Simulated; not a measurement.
SiC (4H polytype, P6_3mc) at seven volumes, PBE (plane waves, PAW), shape and atoms relaxed at each. One row is withheld.

```json
[
 {"V (Å³/atom)": "9.553", "P (GPa)": "24.19", "gap on the k-mesh (eV)": "2.24"},
 {"V (Å³/atom)": "9.868", "P (GPa)": "14.91", "gap on the k-mesh (eV)": "2.24"},
 {"V (Å³/atom)": "10.183", "P (GPa)": "6.90", "gap on the k-mesh (eV)": "2.23"},
 {"V (Å³/atom)": "10.498", "P (GPa)": "0.00", "gap on the k-mesh (eV)": "2.22"},
 {"V (Å³/atom)": "10.812", "P (GPa)": "-5.95", "gap on the k-mesh (eV)": "2.22"},
 {"V (Å³/atom)": "11.127", "P (GPa)": "?", "gap on the k-mesh (eV)": "?"},
 {"V (Å³/atom)": "11.442", "P (GPa)": "-15.49", "gap on the k-mesh (eV)": "2.19"}
]
```

Task: Fit the shown pressures and predict the withheld one.

Result: P = (3/2)B₀(x^(7/2) − x^(5/2))[1 + (3/4)(B′ − 4)(x − 1)] with x = (V₀/V)^(2/3). Least squares on the six rows gives V₀ = 10.498 Å³/atom, B₀ = 213 GPa, B′ = 3.93. At V = 11.127, x = 0.9619 and P = -11.06 GPa. The run itself gave -11.08 GPa.

Task: Do the same for the gap.

Result: A parabola in y = ln(V/V₀) gives E_g = 2.22 + (-0.3)y + (-1)y² eV; at y = 0.0582 that is 2.20 eV. The run gave 2.20 eV.

The cell was relaxed with PBE under the symmetry of its start.

Potentials: the earlier of the program's two PAW sets.
